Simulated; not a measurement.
**HfP$_{4}$Si$_{2}$ as a free-standing sheet: computed properties**

HfP$_{4}$Si$_{2}$:
```xyz
7
Lattice="3.6018 0.0000 0.0000 -1.8009 3.1193 0.0000 0.0000 0.0000 45.0000" Properties=species:S:1:pos:R:3 pbc="T T F"
P      0.0000     2.0795    17.8366
Si     1.8009     1.0398    18.7784
P      1.8009     1.0398    20.9863
Hf     0.0000     0.0000    22.5000
P      0.0000     2.0795    24.0137
Si     0.0000     2.0795    26.2216
P      1.8009     1.0398    27.1634
```
The layer is periodic in x and y and isolated along z.

Method: DFT-r²SCAN+D4 with PAW potentials. Lattice and atoms are relaxed at this level; other levels are named.

### Structure

- In-plane lattice: a = 3.602 Å
- Distance between the outermost nuclei: 9.33 Å

### Electronic structure

* **Electronic character**: metallic
* **Work function**: 5.15 eV
* **Gap with spin–orbit coupling**: none

Space group P-3m1 (MA2Z4 (octahedral core, outer Z over the far inner Z)-type). The layer was typed in or built on a layer type; whether it exists free-standing was not checked. The r²SCAN+D4 relaxation kept the symmetry of its start; its stability against distortions is not shown here. No spin polarisation was allowed. Scalar-relativistic: spin–orbit coupling is off unless named, which matters more the heavier the elements.

Potentials: the later of the program's two PAW sets.
